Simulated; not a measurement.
# A plane-wave run on LaZn

input.yaml

```yaml
crystal:
  lattice:
    - [3.701343, 0.0, 0.0]
    - [0.0, 3.701343, 0.0]
    - [0.0, 0.0, 3.701343]
  atoms:
    - { symbol: Zn, position: [0.0, 0.0, 0.0] }
    - { symbol: La, position: [0.5, 0.5, 0.5] }
  symmetry: { tolerance: 0.0003 }
kpoints:
  mp_grid: { grid: [9, 9, 9], shift: [0, 0, 0] }
  band_path:
    path:
      - [0.0, 0.0, 0.0]
      - [0.0, 0.5, 0.0]
      - [0.5, 0.5, 0.0]
      - [0.0, 0.0, 0.0]
      - [0.5, 0.5, 0.5]
      - [0.0, 0.5, 0.0]
      - [0.5, 0.5, 0.5]
      - [0.5, 0.5, 0.0]
    npoints: 20
magnetization:
  spin_polarized: false
scf:
  occupations: { method: fermi_dirac }
  lower_state_search: "off"
  max_iter: 200
hamiltonian:
  pseudopotentials: { kind: paw }
  xc: r2scan
basis:
  ecutwfc: 500
  fft_grid_basis: typed
output:
  forces: true
  stress: true
  eigenvalues: true
  bader: true
  populations: true
  elf: true
  write_potential: true
  volumetric_format: npy
  dos:
    e_range: [-12, 8]
    de: 0.05
    projected: { site_lists: { La: [La], Zn: [Zn] } }
checkpoint:
  read: saved_state
```

Launched with:

```sh
dft run input.yaml --threads 1 --pin off --max-ram 2560MiB --backend cpu --events-out ev --progress --plain --runs-dir out
```

The saved state is an earlier solution for the same cell, perhaps on another mesh. 

Excerpt of what it printed:

```
SCF iter   1: F=-9591.0129 eV  Δρ=8.10e-4  dr2=1.96e-4  dr2_τ=2.14e-4
SCF iter   2: F=-9591.0131 eV  Δρ=3.96e-4  dr2=2.86e-5  dr2_τ=6.22e-6
SCF iter   3: F=-9591.0131 eV  Δρ=1.81e-4  dr2=7.90e-6  dr2_τ=7.68e-7
SCF iter   4: F=-9591.0131 eV  Δρ=2.35e-5  dr2=1.78e-7  dr2_τ=1.78e-8
SCF iter   5: F=-9591.0131 eV  Δρ=8.67e-6  dr2=2.11e-8  dr2_τ=1.29e-9
Free energy (F): -9591.0131 eV
Harris-Foulkes:  -9591.0131 eV  (|F-HF|=1.71e-8)
Internal energy: -9590.9420 eV  (E = F + TS)
E sigma→0 (E₀):  -9590.9776 eV
Entropy (-TS):   -0.0711 eV (-35.527 meV/atom)
Fermi energy:    11.3343 eV
--- Per-component energies (eV) ---
  E_band       = 5.9693
  E_kinetic    = 323.5146
  E_local      = -2057.8962  (includes V_loc(G=0)·N_el)
  E_nonlocal   = 705.6218
  E_hartree    = 851.0163
  E_xc         = -256.9939
  E_vxc        = -215.6604  (∫ρ·V_xc dr)
  E_paw        = -7281.7134  (= ΣΔE_a)
  E_vpaw       = -463.2051  (= ΣTr[D̂ρ^β])
  E_aug_tail   =  0.0000  (compensation charges beyond the density's cutoff)
  E_vtau       = 11.5553  (kinetic-family band-sum trace: ∫τ·v_τ [+ j·A + Jᵃ·Aᵃ] dr)
  E_ewald      = -1874.3771
  E_core_change = -0.1141  (= ΣΔE_core)
  E_smearing   = -0.0711  (= −TS)
--- Stress (GPa, compression-positive) ---
        2.4194       0.0000       0.0000
        0.0000       2.4194       0.0000
        0.0000       0.0000       2.4194
  P = ⅓ Tr σ = 2.4194 GPa (24.194 kbar)
--- Löwdin populations: 2 sites ---
  site symbol       q [e]
     0     Zn     11.0108
     1     La     11.7011
  spilling = 0.0125 (of n_electrons = 23.0000)
--- Bader charges: 2 sites ---
  site symbol  charge [e]  shift [e]
     0     Zn     -1.0870     0.0000
     1     La      1.0870     0.0000
```

Origin: a known structure type with other elements, at an estimated volume, so it need not be a known compound. Caveats: f levels without a U or exact exchange are poorly placed.

It took 11 s on 1 thread of Intel(R) Xeon(R) 6975P-C (Granite Rapids), on a shared host, peak memory 0.5 GiB, starting from a saved density.
